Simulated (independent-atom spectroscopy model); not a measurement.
Simulated for a thin foil from relativistic binary-encounter-Bethe cross sections with tabulated yields, Coster-Kronig feeding and branching; no absorption or detector response. Only a fixed set of main lines is modelled (Kα, Kβ; from Sc Lℓ, Lη, Lα, Lβ1-4,6,15, Lγ1-3; from Gd Mα and Mβ, which are rough), and Siegbahn partners within 80 eV are merged at their weighted mean. Lines under 0.5 % are left out. Conditions: 60 keV beam, spectrum up to 20 keV.

Task: Which composition gives this spectrum?

```csv
energy (keV),relative intensity
0.525,100.0
1.041,22.2
1.582,1.2
1.686,1.2
1.773,49.2
1.806,31.2
1.834,15.5
1.872,13.4
1.922,30.7
1.943,1.8
1.996,13.1
2.068,1.9
7.387,1.0
8.391,21.4
9.525,1.4
9.672,9.2
9.819,1.7
9.960,3.8
11.285,1.7
11.646,0.78
14.142,11.4
14.933,10.4
15.832,1.8
16.734,1.7
```

In this model the signal per atom, relative to the largest, is 0.339 for the peak at 0.525, 0.452 for the peak at 1.041, 0.635 for the peak at 1.806, 0.624 for the peak at 1.922, 1.00 for the peak at 1.773.

A. Na₂Sr₃Y₃WO₆
B. NaSrYWO₆
C. Na₂Sr₂YW₂O₆
D. Na₂Sr₃YW₂O₆

Result: B. Assignments: 0.525 O Kα1,2, 1.041 Na Kα1,2, 1.582 Sr Lℓ, 1.686 Y Lℓ, 1.773 W Mα1,2, 1.806 Sr Lα1,2, 1.834 W Mβ, 1.872 Sr Lβ1, 1.922 Y Lα1,2, 1.943 Sr Lβ3,4, 1.996 Y Lβ1, 2.068 Y Lβ3,4, 7.387 W Lℓ, 8.391 W Lα1,2, 9.525 W Lβ4, 9.672 W Lβ1, 9.819 W Lβ3, 9.960 W Lβ2,15, 11.285 W Lγ1, 11.646 W Lγ2,3, 14.142 Sr Kα1,2, 14.933 Y Kα1,2, 15.832 Sr Kβ1,3, 16.734 Y Kβ1,3. Intensity over signal per atom gives O 100.0/0.339 ≈ 300, Na 22.2/0.452 ≈ 49, Sr 31.2/0.635 ≈ 49, Y 30.7/0.624 ≈ 49, W 49.2/1.00 ≈ 49, in the ratio 6 : 1 : 1 : 1 : 1.
